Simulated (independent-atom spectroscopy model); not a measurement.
# Nd₂Ga₉Co₃: electron backscattering and penetration

Material: Nd₂Ga₉Co₃, density 8.101 g/cm³ (from a DFT-relaxed cell). Monte Carlo simulation with 6000 electron tracks, free-atom Dirac elastic cross sections and the Joy-Luo stopping power; no straggling, secondaries or channelling.

Beam tilt 30° from the normal.

```csv
beam (keV),backscatter coefficient,mean exit energy / beam energy,depth holding 99 % of tracks (nm),median deposition depth (nm),radius holding 90 % of exits (nm)
5,0.39,0.72,120,35,68
15,0.38,0.73,700,210,410
50,0.40,0.74,5200,1500,3000
```

Run: 2.2 s of CPU time on 1 thread of Intel(R) Xeon(R) Processor @ 2.60GHz (shared host), peak memory 0.87 GiB.
